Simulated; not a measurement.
YAs:
```
CELL_PARAMETERS angstrom
      0.00000     2.91256     2.91256
      2.91256     0.00000     2.91256
      2.91256     2.91256     0.00000
ATOMIC_POSITIONS crystal
  Y  0.00000 0.00000 0.00000
  As 0.50000 0.50000 0.50000
```

Relaxed with PBE. Special points in fractions of this cell's reciprocal vectors: Γ (0.000, 0.000, 0.000); X (0.500, 0.000, 0.500); U (0.625, 0.250, 0.625); K (0.375, 0.375, 0.750); L (0.500, 0.500, 0.500); W (0.500, 0.250, 0.750).

### Question
List the band energies nearest the Fermi level at these points for PBE (plane waves, PAW).

### Answer
In eV from the Fermi level; about four levels below and three above (degenerate sets whole), none deeper than 8.9 eV; points with the same levels are listed once.

```csv
k,below,above
Γ,–,0.41 0.41 0.41
X,-2.83 -0.79 -0.79 -0.46,3.08 4.11 4.36 4.36
U,-2.73 -2.66 -1.49,1.29 3.86 4.25
L,-4.34 -2.04 -2.04,3.62 3.62 3.65
W,-2.43 -2.43 -2.35,2.69 2.69 3.70
```

Space group Fm-3m (rock salt). The first step of the workflow began from a Materials Project structure, measured or hypothetical; the Crystallography Open Database files this formula in space group No. 225, but the cells were not matched. Its standing as an ambient phase is unchecked. The cell was relaxed with PBE under the symmetry of its start; its stability against distortions is not shown here. No spin polarisation was allowed. Scalar-relativistic: spin–orbit coupling is off unless named, which matters more the heavier the elements.

Potentials: the earlier of the program's two PAW sets.
